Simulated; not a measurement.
ZnF$_{2}$:
Space group P4₂/mnm (No. 136); a = b = 4.717 Å, c = 3.129 Å, α = β = γ = 90.00°

```tsv
atom	site	symmetry	x	y	z
Zn	2a	m.mm	0.0000	0.0000	0.0000
F	4f	m.2m	0.3038	0.3038	0.0000
```

Relaxed at zero pressure with the unnamed program at the PBEsol level (PAW).

The volume is lowered by 3 % and shape and atoms relax at that volume. What pressure results, and how do the axes share the change?

3.6 GPa; a -1.3 %, b -1.3 %, c -0.5 %; the energy rises by 4 meV/atom.

The gap sampled on the k-mesh is 3.45 eV before. And after?

3.47 eV.

Give the new structure.


Space group P4₂/mnm (No. 136); a = b = 4.657 Å, c = 3.113 Å, α = β = γ = 90.00°

```csv
atom,site,symmetry,x,y,z
Zn,2a,m.mm,0.0000,0.0000,0.0000
F,4f,m.2m,0.3031,0.3031,0.0000
```

The phase is kept; no other phase was compared at this pressure.

Space group P4_2/mnm (rutile). The cell was relaxed with PBEsol under the symmetry of its start.

Potentials: the later of the program's two PAW sets.
